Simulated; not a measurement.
Values for one crystal, relaxed and computed with PBEsol in a plane-wave PAW code; other levels are named.

```yaml
volume_per_atom: 11.09 Å³
band_gap: 1.38 eV (indirect)
Formation energy from the elements (no fitted shifts): 0.065 eV/atom
Electronic dielectric constant ε∞ (DFPT): 7.58 (xx = yy), 7.63 (zz)
hill_bulk_and_shear_moduli: 204 and 167 GPa
Poisson's ratio: 0.18
Largest static χ(2) component: 39 pm/V
```

Problem. Which compound is it?
A) AlZnInO4, R3m (Pearson symbol hR7)
B) SiO2, P4_2/nmc (Si on 2a, O on 4d)
C) SnC, wurtzite
D) SiGeC2, P-4m2 (Si on 1a, C on 2g, Ge on 1c)

Solution. D, SiGeC2, P-4m2 (Si on 1a, C on 2g, Ge on 1c)

The start of the workflow was typed in or built on a structure type; neither database checked (COD, Materials Project) lists it. Whether it is the stable phase at ambient conditions was not checked. Symmetry was held in the PBEsol relaxation; of distortions, only those at the zone centre were tested. The references are the lowest solids computed at this level, not always the standard phases. Scalar-relativistic: spin–orbit coupling is off unless named, which matters more the heavier the elements.

Potentials: the earlier of the program's two PAW sets. The files were generated under PBE; for other functionals the program regenerates the frozen cores, and for LDA and PBEsol the local potential too.
